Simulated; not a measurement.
HfPt with and without relativity

```yaml
crystal:
  lattice:
    - [3.33379, 0.00000, 0.00000]
    - [0.00000, 3.33379, 0.00000]
    - [0.00000, 0.00000, 3.33379]
  atoms:
    - { symbol: Hf, position: [0.00000, 0.00000, 0.00000] }
    - { symbol: Pt, position: [0.50000, 0.50000, 0.50000] }
```

The cell comes from a relaxation on PAW files under the same functional, begun from a database entry that needn't be the ground state.

All-electron LAPW under PBE, with a Γ-centred 13×13×13 k mesh, Fermi–Dirac smearing of 0.05 eV, no spin polarisation. The basis error target is 0.5 meV/atom. The same cell is solved at each level of relativity (Schrödinger's equation, the scalar-relativistic one, Dirac's), and each level may then relax the cell.

The elements are taken as Hf hcp, Pt fcc, each relaxed on PAW files under the same functional and computed by the same method as the compound; zero-point and thermal terms are left out. Formation energies keep the scalar-relativistic cells of compound and elements, so at the other levels neither side is at rest.


| level | P at the cell (GPa) | gap (eV) | ΔE(formation) at the fixed cells (eV/atom) | relaxed V (Å³/atom) |
| --- | --- | --- | --- | --- |
| scalar-relativistic | -0.03 | 0.00 | -0.949 | 18.53 |
| non-relativistic | 17.56 | 0.00 | -0.517 | ? |
| with spin–orbit coupling | -0.43 | 0.00 | -0.934 | – |

(1) Fill in "relaxed V (Å³/atom)" for the row "non-relativistic".

(2) Does scalar relativity shrink or swell this crystal?

(3) How do the Löwdin populations move when relativity is switched off?

Results:

(1) 20.61.

(2) It shrinks it by 10.1 % in volume against the non-relativistic cell.

(3) Hf 6s 0.91 → 0.82, Hf 5d 3.02 → 3.18, Pt 6s 1.01 → 0.87, Pt 5d 8.89 → 9.09 electrons an atom. The projections hold only the shells that the free atoms fill, so charge of other character is partly counted to these shells and partly left out.

Time and hardware: 5 timed runs behind this (inputs of 2 atoms) took 73 s to 13 min of wall time each (median 80 s), on one thread of Arm Neoverse V1. Launch command: `dft run input.yaml --threads 1 --pin off --max-ram 2048MiB --backend cpu --events-out ev --progress --plain --runs-dir out`. The hosts were shared with other jobs. The program was a development build.
